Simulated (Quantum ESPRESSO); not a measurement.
**Quadrupole interaction in LiBH4 (changed cell)**

```
LiBH4
1.0
    6.33122     0.00000     0.00000
    0.00000     2.78769     2.84528
    0.00000    -2.78769     2.84528
Li B H
2 2 8
Direct
  0.50000   0.98916   0.98916
  0.00000   0.98916   0.98916
  0.75000   0.51677   0.98695
  0.25000   0.98695   0.51677
  0.59306   0.53066   0.16581
  0.40694   0.16581   0.53066
  0.90694   0.53066   0.16581
  0.09306   0.16581   0.53066
  0.75000   0.73748   0.76911
  0.25000   0.76911   0.73748
  0.75000   0.25801   0.82804
  0.25000   0.82804   0.25801
```
The cell was made here from a computed Materials Project entry: strained by +2 % along the third axis of the standard frame and by -1 % across it, atoms relaxed (PBE without dispersion, pw.x of a modified build of Quantum ESPRESSO, symmetry kept). The parent is LiBH4 in Ama2; whether this form has been observed was not checked. Stability against distortions was not tested.

Computed: field gradients by the PAW reconstruction of the field gradient on a scalar-relativistic PBE ground state (Quantum ESPRESSO, JTH datasets), 30 Ha, k-mesh 4×6×6 through Γ.

| site | site symmetry | Vzz (a.u.) | η_Q | ∣C_Q∣ (MHz) |
|---|---|---|---|---|
| Li (atoms 1, 2) | 2 | under 0.02 | – | under 0.19 (⁷Li) |
| B (atoms 3, 4) | m | 0.023 | 0.99 | 0.22 (¹¹B) |
| H1 (atoms 5, 6, 7, 8) | 1 | 0.174 | 0.13 | 0.12 (²H) |
| H2 (atoms 9, 10) | m | 0.176 | 0.06 | 0.12 (²H) |
| H3 (atoms 11, 12) | m | 0.181 | 0.11 | 0.12 (²H) |

Quadrupole moments taken as inputs (sizes, barn, from the tables of PySCF and pymatgen): ⁷Li 0.0401, ¹¹B 0.0406, ²H 0.00286.

Principal values are ordered |Vxx| ≤ |Vyy| ≤ |Vzz|, η = (Vxx − Vyy)/Vzz, and C_Q = eQVzz/h is given by its size. Cores are frozen. Against all-electron runs on small test molecules, this scheme's |Vzz| missed by +19 % on B, −3 to +1 % on H. Where η passes 0.9 the sign of Vzz means little. Static lattice: thermal averaging is not included.
